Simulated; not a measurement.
YN:
```
CELL_PARAMETERS angstrom
      0.00000     2.45296     2.45296
      2.45296     0.00000     2.45296
      2.45296     2.45296     0.00000
ATOMIC_POSITIONS crystal
  Y  0.00000 0.00000 0.00000
  N  0.50000 0.50000 0.50000
```

Relaxed with PBE. Special points in fractions of this cell's reciprocal vectors: Γ (0.000, 0.000, 0.000); X (0.500, 0.000, 0.500); U (0.625, 0.250, 0.625); K (0.375, 0.375, 0.750); L (0.500, 0.500, 0.500); W (0.500, 0.250, 0.750).

**Question.** List the band energies nearest the valence-band maximum at these points for DFT-PBE with PAW potentials.

**Answer.** In eV from the valence-band maximum; about four levels below and three above (degenerate sets whole), none deeper than 8.9 eV; points with the same levels are listed once.

```json
[
 {"k": "Γ", "below": "0.00 0.00 0.00", "above": "3.13 3.13 3.13"},
 {"k": "X", "below": "-1.52 -0.40 -0.40", "above": "0.21 6.79 7.12"},
 {"k": "U", "below": "-2.18 -1.60 -1.30", "above": "2.45 6.21 6.98"},
 {"k": "L", "below": "-4.03 -2.22 -2.22", "above": "5.64 6.31 6.31"},
 {"k": "W", "below": "-2.13 -1.55 -1.55", "above": "3.98 3.98 7.21"}
]
```

Space group Fm-3m (rock salt). Symmetry was held in the PBE relaxation. The run is not spin-polarised. Scalar-relativistic: spin–orbit coupling is off unless named, which matters more the heavier the elements.

Potentials: the later of the program's two PAW sets.
